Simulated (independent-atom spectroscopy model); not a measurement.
Calculated: specular X-ray reflectivity by Parratt recursion with Névot-Croce roughness and Henke factors; no beam divergence or background; θ is the grazing angle of incidence, not 2θ. Photon energy 8047.8 eV (λ = 1.5406 Å).

**Question.** A film of AlAs lies on Si (density 2.33 g/cm³, roughness 0.4 nm). What thickness, density and surface roughness give this curve?

```tsv
θ (°)	log₁₀ R
0.1	-0.01
0.15	-0.02
0.2	-0.03
0.25	-0.29
0.3	-0.75
0.35	-1.39
0.4	-2.03
0.45	-2.10
0.5	-2.09
0.55	-2.23
0.6	-2.52
0.65	-2.91
0.7	-3.10
0.75	-3.01
0.8	-2.98
0.85	-3.08
0.9	-3.31
0.95	-3.61
1	-3.74
1.05	-3.64
1.1	-3.58
1.15	-3.64
1.2	-3.82
1.25	-4.07
1.3	-4.21
1.35	-4.13
1.4	-4.05
1.45	-4.07
1.5	-4.21
1.55	-4.42
1.6	-4.57
1.65	-4.53
1.7	-4.44
1.75	-4.44
1.8	-4.53
1.85	-4.71
1.9	-4.86
1.95	-4.85
2	-4.78
2.05	-4.76
2.1	-4.82
2.15	-4.96
2.2	-5.10
2.25	-5.13
2.3	-5.08
2.35	-5.04
2.4	-5.08
2.45	-5.18
2.5	-5.30
2.55	-5.36
2.6	-5.34
2.65	-5.30
2.7	-5.32
2.75	-5.39
2.8	-5.50
2.85	-5.57
2.9	-5.56
2.95	-5.54
3	-5.54
3.05	-5.59
```

**Answer.** The curve was made with thickness 14 nm, density 3.55 g/cm³ and roughness 0.13 nm. In a fit the fringe spacing fixes the thickness, the fringe contrast, and the critical angle where the film's is the higher one, the density, and the decay at high angle the roughness. Three successive clear minima on this grid, from 2.25° to 2.85°, give λ/(2Δsin θ) ≈ 15 nm without a refraction correction.
